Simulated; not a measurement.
# SrB and its competing phases

Theory: DFT PBE, scalar-relativistic, plane waves, PAW. All cells share a 420 eV cutoff and Γ-centred k meshes spaced at most about 0.3 Å⁻¹ (about 0.25 or finer for metals, 2π included). No spin polarisation.

The zero of energy is the elements' standard structures at the same level; no fitted shifts are applied.

These are static total energies at zero pressure.

The competitors are the elements and 1 reference phase of this chemical system (from databases or known types: SrB6), relaxed at the same level; other known phases may be missing.

The candidate was reached from: BaSi type (Cmcm).

```
CELL_PARAMETERS angstrom
1.97722 -7.43265 0.00000
1.97722 7.43265 0.00000
0.00000 0.00000 3.25351
ATOMIC_POSITIONS crystal
Sr 0.12469 0.87531 0.25000
Sr 0.87531 0.12469 0.75000
B 0.48971 0.51029 0.25000
B 0.51029 0.48971 0.75000
```

Q: Where does it stand against these competitors?

A: Not stable. Its formation energy is -0.023 eV/atom. The lowest competing mixture at this composition is this:

| phase | space group | source | share of atoms | ΔE_f (eV/atom) |
| --- | --- | --- | --- | --- |
| Sr | - | element | 0.4167 | 0.000 |
| SrB6 | Pm-3m (No. 221) | Materials Project | 0.5833 | -0.453 |

The mixture lies at -0.264 eV/atom, and the candidate lies 0.24 eV/atom above it. The candidate matches no cell in the subsets of the Crystallography Open Database and the Materials Project at hand. A phase this far over the hull is unlikely to be made. It holds B–B chains (shortest 1.66 Å).
